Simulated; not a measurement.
An input:

Input:
```yaml
crystal:
  lattice:
    - [4.8433812325, 2.7963274584, 1.3941092955]
    - [-4.8433812325, 2.7963274584, 1.3941092955]
    - [0.0, -5.5926549168, 1.3941092955]
  atoms:
    - { symbol: C, position: [0.2812986535, 0.5531279548, 0.4169031433] }
    - { symbol: C, position: [0.7187013465, 0.4468720452, 0.5830968567] }
    - { symbol: C, position: [0.4169031433, 0.2812986535, 0.5531279548] }
    - { symbol: C, position: [0.5830968567, 0.7187013465, 0.4468720452] }
    - { symbol: C, position: [0.5531279548, 0.4169031433, 0.2812986535] }
    - { symbol: C, position: [0.4468720452, 0.5830968567, 0.7187013465] }
    - { symbol: C, position: [0.9169031433, 0.0531279548, 0.7812986535] }
    - { symbol: C, position: [0.0830968567, 0.9468720452, 0.2187013465] }
    - { symbol: C, position: [0.7812986535, 0.9169031433, 0.0531279548] }
    - { symbol: C, position: [0.2187013465, 0.0830968567, 0.9468720452] }
    - { symbol: C, position: [0.0531279548, 0.7812986535, 0.9169031433] }
    - { symbol: C, position: [0.9468720452, 0.2187013465, 0.0830968567] }
kpoints:
  mp_grid: { grid: [11, 11, 11] }
  band_path:
    path:
      - [[0.0, 0.0, 0.0], [0.5, 0.0, 0.0], [0.5, -0.5, 0.5], [0.2080920314, -0.7919079686, 0.2080920314]]  # Γ-L-T-P_0
      - [[0.2080920314, 0.2080920314, 0.2080920314], [0.0, 0.0, 0.0], [0.5, -0.5, 0.0]]  # P_2-Γ-F
    npoints: 22
hamiltonian:
  xc: r2scan
  pseudopotentials: { paw: { folder: ./paw }, kind: paw }
scf:
  n_extra_bands: 24
  convergence: { dr2_threshold: 0.0000000001 }
  occupations: { method: gaussian, width: 0.05 }
checkpoint: { write: metal.run }
output:
  forces: true
  stress: true
  eigenvalues: true
  cutoff_correction: 700 eV
  dos:
    e_range: [-15.0, 12.0]
    de: 0.05
    nscf_kmesh: { grid: [17, 17, 17] }
    projected: { site_lists: { cell: [C] } }
```

How many symmetry operations and irreducible k-points will the run report?

12 operations, 146 of 1331 k-points.

With a cutoff of 500 eV, how many plane waves at Γ?

2921.

It took around 8 core-minutes (rough) on shared server cores.

Space group R-3c. The start of the workflow was typed in or built on a structure type; neither database checked (COD, Materials Project) lists it. It is not the phase usual at ambient conditions (space group No. 194, 227). Symmetry was held in the r²SCAN relaxation; its stability against distortions is not shown here. The volume moved by 124 % from the start of the relaxation.

Potentials: the earlier of the program's two PAW sets. The files were generated under PBE; for other functionals the program regenerates the frozen cores, and for LDA and PBEsol the local potential too.

The program is a plane-wave DFT code.
